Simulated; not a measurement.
An input:

Input:
```yaml
crystal:
  lattice:
    - [0.0, 2.732135014, 2.732135014]
    - [2.732135014, 0.0, 2.732135014]
    - [2.732135014, 2.732135014, 0.0]
  atoms:
    - { symbol: Na, position: [0.0, 0.0, 0.0] }
    - { symbol: Cl, position: [0.5, 0.5, 0.5] }
kpoints:
  mp_grid: { grid: [9, 9, 9] }
  band_path:
    path:
      - [[0.0, 0.0, 0.0], [0.5, 0.0, 0.5], [0.625, 0.25, 0.625]]  # Γ-X-U
      - [[0.375, 0.375, 0.75], [0.0, 0.0, 0.0], [0.5, 0.5, 0.5], [0.5, 0.25, 0.75], [0.5, 0.0, 0.5]]  # K-Γ-L-W-X
      - [VBM, CBM]
    npoints: 18
basis: { xc_grid: 2 }
hamiltonian:
  xc: lda
  pseudopotentials: { paw: { folder: ./paw }, kind: paw }
scf:
  n_extra_bands: 8
  convergence: { dr2_threshold: 0.0000000001 }
  occupations: { method: fixed }
checkpoint: { write: static.run }
output:
  forces: true
  stress: true
  eigenvalues: true
  cutoff_correction: 700 eV
  dos:
    e_range: [-15.0, 12.0]
    de: 0.05
    nscf_kmesh: { grid: [13, 13, 13] }
    projected: { site_lists: { cell: [Cl, Na] } }
```

Q: How many symmetry operations and irreducible k-points will the run report?

A: 48 operations, 35 of 729 k-points.

Q: With a cutoff of 420 eV, how many plane waves at Γ?

A: 821.

It took roughly 12 core-seconds on shared server cores.

Space group Fm-3m (rock salt). The LDA relaxation kept the symmetry of its start; phonons on a q-mesh show no instability.

Potentials: the earlier of the program's two PAW sets. The files were generated under PBE; for other functionals the program regenerates the frozen cores, and for LDA and PBEsol the local potential too.

The program is a plane-wave DFT code.
